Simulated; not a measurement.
Consider the following.

MgSnSe2:
```yaml
crystal:
  lattice:
    - [3.99978, 0.00000, 0.00000]
    - [-1.99989, 3.46391, 0.00000]
    - [0.00000, 0.00000, 6.88014]
  atoms:
    - { symbol: Se, position: [0.66667, 0.33333, 0.71852] }
    - { symbol: Sn, position: [0.00000, 0.00000, 0.00000] }
    - { symbol: Se, position: [0.33333, 0.66667, 0.28148] }
    - { symbol: Mg, position: [0.00000, 0.00000, 0.50000] }
```

This is the PBE+D3(BJ)-relaxed structure.

### Question
All from PBE+D3(BJ) in a plane-wave PAW code, unless another level is named. Estimate the Bader charges.

### Answer
Se -1.24, Sn +0.86, Mg +1.61 e.

Space group P-3m1. A made-up cell: these elements were put on the sites of a structure type; neither database checked (COD, Materials Project) lists it. Its standing as an ambient phase is unchecked. The PBE+D3(BJ) relaxation kept the symmetry of its start; of distortions, only those at the zone centre were tested. Scalar-relativistic: spin–orbit coupling is off unless named, which matters more the heavier the elements.

Potentials: the later of the program's two PAW sets.
